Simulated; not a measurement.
AlV$_{2}$C (MAX-211 type, space group P6_3/mmc)

```yaml
crystal:
  lattice:
    - [2.90545, 0.00000, 0.00000]
    - [-1.45272, 2.51619, 0.00000]
    - [0.00000, 0.00000, 13.13407]
  atoms:
    - { symbol: Al, position: [0.33333, 0.66667, 0.75000] }
    - { symbol: Al, position: [0.66667, 0.33333, 0.25000] }
    - { symbol: V, position: [0.33333, 0.66667, 0.08521] }
    - { symbol: V, position: [0.66667, 0.33333, 0.58521] }
    - { symbol: V, position: [0.66667, 0.33333, 0.91479] }
    - { symbol: V, position: [0.33333, 0.66667, 0.41479] }
    - { symbol: C, position: [0.00000, 0.00000, 0.00000] }
    - { symbol: C, position: [0.00000, 0.00000, 0.50000] }
```

The slice is a (0001) plane (indices of the conventional cell) through the point (0.667, 0.333, 0.250) (fractional), spanned by u = [110] and v = [1 -1 0] in vectors of this cell: u (2.91 Å) and v (5.03 Å, at 90° to u). It covers one period; positions are fractions (u, v).

The numbers are results of PBE (plane waves to 420 eV, PAW, scalar-relativistic), not measurements. k mesh 18×18×4. Near the nuclei the fields are pseudised (PAW); where an atom keeps semicore shells as valence, they peak there. AlV2C is run without spin polarisation. AlV2C was placed on the MAX-211 prototype; in this space group it isn't among the measured cells at hand, so whether it has been observed is unchecked. AlV2C was relaxed with its symmetry unable to fall. The PAW data are the program's earlier set.

**Question.** Sketch the electrostatic potential energy of an electron, from the cell's mean on this plane as a map.

**Answer.** 
```tsv
v \ u	0.00	0.12	0.25	0.38	0.50	0.62	0.75	0.88
0.93	x	x	<1.0	4.6	7.8	4.6	<1.0	x
0.86	x	<1.0	<1.0	7.0	8.7	7.0	<1.0	<1.0
0.79	3.4	4.7	6.7	7.9	8.2	7.9	6.7	4.7
0.71	8.8	8.3	6.8	4.4	2.9	4.4	6.8	8.3
0.64	9.4	7.6	1.3	<1.0	x	<1.0	1.3	7.6
0.57	8.2	5.0	<1.0	x	x	x	<1.0	5.0
0.50	7.4	3.3	x	x	x	x	x	3.3
0.43	7.8	4.6	<1.0	x	x	x	<1.0	4.6
0.36	8.7	7.0	<1.0	<1.0	x	<1.0	<1.0	7.0
0.29	8.2	7.9	6.7	4.7	3.4	4.7	6.7	7.9
0.21	2.9	4.4	6.8	8.3	8.8	8.3	6.8	4.4
0.14	x	<1.0	1.3	7.6	9.4	7.6	1.3	<1.0
0.07	x	x	<1.0	5.0	8.2	5.0	<1.0	x
0.00	x	x	x	3.3	7.4	3.3	x	x
```

Values: electrostatic potential energy of an electron, from the cell's mean, in eV. Points within 0.8 Å of a nucleus are blanked (x), as the pseudised field means little there. Values under 1 eV are set to 1. The zero, the cell's mean, hangs on the PAW cores.
